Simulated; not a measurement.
A starting guess for MoW:

```yaml
crystal:
  lattice:
    - [3.15584, 0.00000, 0.00000]
    - [0.00000, 3.15584, 0.00000]
    - [0.00000, 0.00000, 3.15584]
  atoms:
    - { symbol: Mo, position: [0.00000, 0.00000, 0.00000] }
    - { symbol: W, position: [0.50000, 0.50000, 0.50000] }
```

Question: What pressure does DFT-r²SCAN with PAW potentials find here?

Answer: 1.1 GPa.

Question: Cell and atoms are relaxed under the start's symmetry. What changes?

Answer: The volume grows by 0.4 % and the energy changes by 0 meV/atom; space group Pm-3m. Structure at the end of this first relaxation, on a coarse k-mesh:
```yaml
crystal:
  lattice:
    - [3.15988, 0.00000, 0.00000]
    - [0.00000, 3.15988, 0.00000]
    - [0.00000, 0.00000, 3.15988]
  atoms:
    - { symbol: Mo, position: [0.00000, 0.00000, 0.00000] }
    - { symbol: W, position: [0.50000, 0.50000, 0.50000] }
```

The start of the workflow was typed in or built on a structure type; neither database checked (COD, Materials Project) lists it. Its standing as an ambient phase is unchecked. The r²SCAN relaxation kept the symmetry of its start; its stability against distortions is not shown here. The run is not spin-polarised. Scalar-relativistic: spin–orbit coupling is off unless named, which matters more the heavier the elements.

Potentials: the later of the program's two PAW sets.
